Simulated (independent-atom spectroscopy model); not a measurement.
**X-ray reflectivity of Ir / SrTiO₃**

Simulated: specular X-ray reflectivity by Parratt recursion with Névot-Croce roughness and Henke factors; no beam divergence or background; θ is the grazing angle of incidence, not 2θ. Photon energy 6930.3 eV; layers from the top.

| layer | density (g/cm³) | thickness (nm) | roughness of its top (nm) |
| --- | --- | --- | --- |
| Ir | 19.75 | 30.3 | 0.72 |
| SrTiO₃ | 5.12 | substrate | 0.26 |

(θ (°), log₁₀ R): (0.090, -0.02), (0.130, -0.02), (0.170, -0.03), (0.210, -0.04), (0.250, -0.05), (0.290, -0.05), (0.330, -0.06), (0.370, -0.08), (0.410, -0.09), (0.450, -0.10), (0.490, -0.12), (0.530, -0.15), (0.570, -0.19), (0.610, -0.26), (0.650, -0.42), (0.690, -0.67), (0.730, -0.97), (0.770, -1.06), (0.810, -1.37), (0.850, -1.48), (0.890, -1.48), (0.930, -1.93), (0.970, -1.86), (1.010, -1.79), (1.050, -2.27), (1.090, -2.36), (1.130, -2.06), (1.170, -2.34), (1.210, -3.04), (1.250, -2.47), (1.290, -2.40), (1.330, -3.00), (1.370, -3.26), (1.410, -2.67), (1.450, -2.78), (1.490, -3.75), (1.530, -3.36), (1.570, -2.91), (1.610, -3.13), (1.650, -4.63)

The reflectivity stays below one half from 0.65° on. Away from its ends the grid shows 5 minima deeper than 0.02 in log₁₀ R, and log₁₀ R is -4.6 at 1.65°.
